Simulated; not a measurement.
Input:

Input:
```yaml
crystal:
  lattice:
    - [0.0, 3.2646088168, 3.2646088168]
    - [3.2646088168, 0.0, 3.2646088168]
    - [3.2646088168, 3.2646088168, 0.0]
  atoms:
    - { symbol: Sm, position: [0.0, 0.0, 0.0], spin: ... }
    - { symbol: Te, position: [0.5, 0.5, 0.5], spin: ... }
kpoints:
  mp_grid: { grid: [11, 11, 11] }
hamiltonian:
  xc: r2scan
  pseudopotentials: { kind: paw }
magnetization: { spin_polarized: true }
scf:
  occupations: { method: gaussian, width: 0.05 }
relax:
  f_tol: 0.01
  max_steps: 60
  cell: { stress_tol: 0.008 }
output: { eigenvalues: true, populations: true }
```

Output (shortened):

```
Sm: projections on atomic orbitals take those of the free atom [Kr 4d10] 4f6 5s2 5p6 5d0 6s2, of charge +0.00 (hamiltonian.pseudopotentials.projection_atoms) …
Pseudopotential: Sm, paw, valence charge 16
Pseudopotential: Te, paw, valence charge 16
Functional definition: r2SCAN
Crystal: 2 atoms, lattice volume = 69.586 Å³
Basis set: ecut = 500 eV, 1807 PW (Γ), exchange–correlation on 144×144×144 points (64 copies of the dense FFT grid, shifted against one another)
Bands: 24, of which v1, the nominal top of the filled ones, is band 16 counted from 1 (15 counted from 0)
Symmetry: 48 space group operations
Space group: Fm-3m (ITA 225), of the structure as read, at distance tolerance 4.1e-5 Å
k-points: 56 of 1331
Mixer restart at iter 1: flushing history
spin=Collinear: Kerker preconditioning applied to the charge; magnetization (m = ρ↑ − ρ↓) channel mixes plain (no charge-response kernel on spin).
Mixer restart at iter 5: flushing history
Mixer restart at iter 14: flushing history
Mixer restart at iter 15: flushing history
Mixer restart at iter 16: flushing history
SCF 1 converged in 22 iterations: F = -15256.944266 eV  dr2 = 5.37e-8
relax step   1: F+E_penalty+E_count = -15256.94426552 eV  Δ(F+E_penalty+E_count) = +0.000e0 eV  max|allowed force component| = 0.0 eV/Å  Δτ_max = 0.0000 Å  P = +0.055 GPa  Ω = 69.586 Å³  (22 SCF iters, dr2 threshold 1.00e-7 eV, accepted)
Crystal: 2 atoms, lattice volume = 69.702 Å³
Starting moments: …; this step starts from the density that it was given
spin=Collinear: Kerker preconditioning applied to the charge; magnetization (m = ρ↑ − ρ↓) channel mixes plain (no charge-response kernel on spin).
SCF 2 converged in 10 iterations: F = -15256.944249 eV  dr2 = 6.27e-10
relax step   2: F+E_penalty+E_count = -15256.94424919 eV  Δ(F+E_penalty+E_count) = +1.633e-5 eV  max|allowed force component| = 0.0 eV/Å  Δτ_max = 0.0000 Å  P = -0.004 GPa  Ω = 69.702 Å³  energy of the carried Pulay correction = -3.493e-5 eV  (10 SCF iters, …
Crystal: 2 atoms, lattice volume = 69.702 Å³
spin=Collinear: Kerker preconditioning applied to the charge; magnetization (m = ρ↑ − ρ↓) channel mixes plain (no charge-response kernel on spin).
SCF 3 converged in 16 iterations: F = -15256.944283 eV  dr2 = 1.14e-13
relax step   3: F+E_penalty+E_count = -15256.94428330 eV  Δ(F+E_penalty+E_count) = -3.411e-5 eV  max|allowed force component| = 0.0 eV/Å  Δτ_max = 0.0000 Å  P = -0.004 GPa  Ω = 69.702 Å³  stress off target by 3.94e-3 GPa  SCF on the basis re-selected at this …
the relaxation's final electronic state is not compared with the one that a single-point calculation of its input finds at the relaxed geometry …
SCF converged after 16 iterations
Stability not checked (another_mixer)
Magnetization: 5.9754 μB (18.9877 up, 13.0123 down)
Absolute magnetization: 6.1178 μB (∫|ρ↑−ρ↓|, with the PAW one-centre terms)
Spin contamination: 0.0141 ħ² per cell (⟨S²⟩ above its minimum at these occupations)
Per-site moments (μB) at R_I (Å): [(5.82817729457233, 1.3473974592753215), (-0.0672609497800077, 1.3473974592753215)]
Free energy (F): -15256.944283 eV
Harris-Foulkes:  -15256.944283 eV  (|F-HF|=1.82e-12)
Internal energy: -15256.942636 eV  (E = F + TS)
E sigma→0 (E₀):  -15256.943460 eV
Entropy (-TS):   -0.001647 eV (-0.824 meV/atom)
Fermi energy:    10.487347 eV
--- Per-component energies (eV) ---
  E_band       = -292.250214
  E_kinetic    = 511.114334
  E_local      = -2905.152149  (includes V_loc(G=0)·N_el)
  E_nonlocal   = 100.820348
  E_hartree    = 1460.043684
  E_xc         = -282.272464
  E_vxc        = -321.811507  (∫ρ·V_xc dr)
  E_paw        = -10939.975292  (= ΣΔE_a)
  E_vpaw       = -615.924780  (= ΣTr[D̂ρ^β])
  E_aug_tail   = -0.000040  (compensation charges beyond the density's cutoff)
  E_vtau       = 18.616202  (kinetic-family band-sum trace: ∫τ·v_τ [+ j·A + Jᵃ·Aᵃ] dr)
  E_ewald      = -3202.026090
  E_core_change = 0.505034  (= ΣΔE_core)
  E_smearing   = -0.001647  (= −TS)
  E_closure    =  0.000000  (closes the sum)
  Σ components = -15256.944283   (vs F -15256.944283, Δ=0.00e0)
--- Forces (eV/Å), atoms counted from 1 ---
  atom   1  Sm     0.00000000     0.00000000     0.00000000
  atom   2  Te     0.00000000     0.00000000     0.00000000
  max |Σ_I F_I| component: 0.0 eV/Å
--- Stress (GPa, compression-positive) ---
       -0.003941       0.000000       0.000000
        0.000000      -0.003941       0.000000
        0.000000       0.000000      -0.003941
  P = ⅓ Tr σ = -0.0039 GPa (-0.039 kbar)
--- Band table (eV; the first three rows and the last of 112) ---
  k-point 0 ↑: bands = ["-31.3408", "-27.5114", "-27.5114", "-27.4940", "-27.4940", "-27.4940", "-10.3345", "-10.3345", "-10.3345", "-2.0331", "8.2239", "8.2239", "8.2239", "9.4770", "9.4770", "9.4770", "10.6795", "10.6795", "10.6795", "11.1921", "11.3100", …
  k-point 1 ↑: bands = ["-31.3404", "-27.5114", "-27.5114", "-27.4940", "-27.4940", "-27.4940", "-10.3468", "-10.3348", "-10.3348", "-1.9750", "7.8589", "8.0825", "8.0825", "9.4687", "9.4687", "9.4773", "10.5175", "10.5625", "10.5625", "11.1519", "11.4524", …
  k-point 2 ↑: bands = ["-31.3395", "-27.5115", "-27.5115", "-27.4940", "-27.4939", "-27.4939", "-10.3796", "-10.3358", "-10.3358", "-1.8143", "7.0783", "7.7553", "7.7553", "9.4493", "9.4493", "9.4781", "10.3649", "10.4309", "10.4309", "11.1503", "11.6971", …
  k-point 55 ↓: bands = ["-28.1943", "-27.5255", "-27.5171", "-27.5092", "-27.5091", "-27.5086", "-8.1539", "-8.1502", "-8.1045", "-1.3828", "6.6777", "6.8930", "7.1008", "12.3341", "12.9742", "13.9973", "14.4580", "14.9161", "15.1413", "15.3350", "15.4225", …
--- Relaxed structure (2 steps of the walk, 2 accepted, 1 SCFs on fresh bases) ---
  F+E_penalty+E_count = -15256.94428330 eV   max|allowed force component| = 0.0 eV/Å   (the final SCF, on the basis selected at the relaxed cell)
  cell:  # Å, volume = 69.7020 Å³
    - [0.0, 3.2664180830916885, 3.2664180830916885]
    - [3.2664180830916885, 0.0, 3.2664180830916885]
    - [3.2664180830916885, 3.2664180830916885, 0.0]
  atoms:
    - { symbol: Sm, position: [0.0, 0.0, 0.0] }
    - { symbol: Te, position: [0.5, 0.5, 0.5] }
--- Löwdin populations: 2 sites ---
  site symbol       q [e]    m [muB]
     0     Sm     15.8279     6.0722
     1     Te     16.1347    -0.1126
  spilling = 0.001170 (of n_electrons = 32.000000)
```

Cost: about 120 core-seconds (a rough figure) on shared cores.

The workflow started from a Materials Project entry (that database holds measured and hypothetical structures alike); the Crystallography Open Database files this formula in space group No. 225, but the cells were not matched. Whether it is the stable phase at ambient conditions was not checked. Symmetry was held in the r²SCAN relaxation; its stability against distortions is not shown here. The run started spin-polarised (starting moments left out above) and ended ferromagnetic, the only order run, not a proven ground state. The cell computed holds one magnetic atom, so no antiferromagnetic order was within reach. The 4f shell is in the valence, and the state reached may lie above the lowest one. No Hubbard U is applied. The moment printed is of spin alone: in a free Sm²⁺ ion (4f6), spin–orbit coupling makes spin and orbital moments cancel in a non-magnetic ground state, which this run cannot describe. Scalar-relativistic: spin–orbit coupling is off unless named, which matters more the heavier the elements.

Potentials: the later of the program's two PAW sets.

The program is a plane-wave DFT code.
